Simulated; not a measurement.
CdS (P6_3mc), relaxed with r²SCAN (plane waves, PAW): a = 4.1588 Å, b = 4.1588 Å, c = 20.3398 Å, α = 90.00°, β = 90.00°, γ = 120.00°.

| Property | Result |
|---|---|
| gap (eV) | 1.57 |
| B₀ by P(V) fit (GPa) | 60.4 |

Question: The same phase is relaxed and computed with HSE06 in the same code. What are the cell and these values now?

Answer: a = b = 4.1647 Å, c = 20.3659 Å, α = β = 90.00°, γ = 120.00°.

- gap (eV) = 2.12
- B₀ by P(V) fit (GPa) = 59.4

Built on a structure type that need not be the filed one of that space group: CdS, P6_3mc (Pearson symbol hP12). Not the usual ambient phase: CdS, P6_3mc (Pearson symbol hP12). All cells were relaxed under the symmetry of their starts (and spin orders); stability against distortions was not tested throughout. Scalar-relativistic: spin–orbit coupling is off unless named, which matters more the heavier the elements.

Potentials: the later of the program's two PAW sets.

The program is a plane-wave DFT code.
